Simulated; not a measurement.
SnS:
Space group Pnma (No. 62); a = 8.6222 Å, b = 3.9407 Å, c = 5.9119 Å, α = β = γ = 90.00°

```json
[
 {"atom": "Sn", "site": "4c", "symmetry": ".m.", "x": "0.1230", "y": "0.2500", "z": "0.8222"},
 {"atom": "S", "site": "4c", "symmetry": ".m.", "x": "0.1765", "y": "0.2500", "z": "0.3815"}
]
```

Relaxed at zero pressure with the unnamed program at the HSE06 level (PAW).

### Question
The volume is lowered by 3 % and shape and atoms relax at that volume. What pressure results, and how do the axes share the change?

### Answer
0.7 GPa; a -2.6 %, b 0.0 %, c -0.5 %; the energy rises by 2 meV/atom.

### Question
Give the new structure.

### Answer

Space group Pnma (No. 62); a = 8.4024 Å, b = 3.9403 Å, c = 5.8851 Å, α = β = γ = 90.00°

| atom | site | symmetry | x | y | z |
|---|---|---|---|---|---|
| Sn | 4c | .m. | 0.1191 | 0.2500 | 0.8198 |
| S | 4c | .m. | 0.1740 | 0.2500 | 0.3791 |

The phase is kept; no other phase was compared at this pressure.

The HSE06 relaxation kept the symmetry of its start. The volume moved by 49 % from the start of the relaxation. Scalar-relativistic: spin–orbit coupling is off unless named, which matters more the heavier the elements.

Potentials: the later of the program's two PAW sets.
